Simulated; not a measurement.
ZrMo (CsCl type), relaxed with PBE (plane waves, PAW): a = b = c = 3.3411 Å, α = β = γ = 90.00°.

- ΔH_f (eV/atom): 0.07
- B₀ by P(V) fit (GPa): 150

The same phase is relaxed and computed with PBEsol in the same code. What are the cell and these values now?

a = 3.2995 Å, b = 3.2995 Å, c = 3.2995 Å, α = 90.00°, β = 90.00°, γ = 90.00°.

- ΔH_f (eV/atom) = 0.07
- B₀ by P(V) fit (GPa) = 161

Typed or built starts, not in the databases checked: ZrMo, CsCl type. All cells were relaxed under the symmetry of their starts (and spin orders); stability against distortions was not tested throughout. Named crystals with no word on spin ran without spin polarisation. Spin–orbit coupling is left out wherever it is not named.

Potentials: the earlier of the program's two PAW sets. The files were generated under PBE; for other functionals the program regenerates the frozen cores, and for LDA and PBEsol the local potential too.

The program is a plane-wave DFT code.

Formation energies count from the lowest solids of the elements computed at the same level, not from gases.
